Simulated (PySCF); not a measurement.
Data sheet of OV (SMILES [O]=[V], multiplicity 4)

**Molecular properties.** Dipole moment: 3.66 D (B3LYP/def2-TZVPD, PySCF) [1]. Dipole moment: 3.86 D (CAM-B3LYP/def2-TZVPD, PySCF) [1]. Dipole moment: 3.22 D (PBE/def2-TZVPD, PySCF) [1]. Dipole moment: 3.53 D (r2SCAN/def2-TZVPD, PySCF) [1]. Mean static polarisability: 70.8 bohr³ (B3LYP/def2-TZVPD, PySCF) [1]. Mean static polarisability: 75.4 bohr³ (CAM-B3LYP/def2-TZVPD, PySCF) [1]. Mean static polarisability: 72.4 bohr³ (PBE/def2-TZVPD, PySCF) [1]. Mean static polarisability: 71.7 bohr³ (r2SCAN/def2-TZVPD, PySCF) [1].

[1] gas phase, geometry B3LYP-D3(BJ)/def2-TZVPD.

Levels differ between rows, so values are not all on one footing.
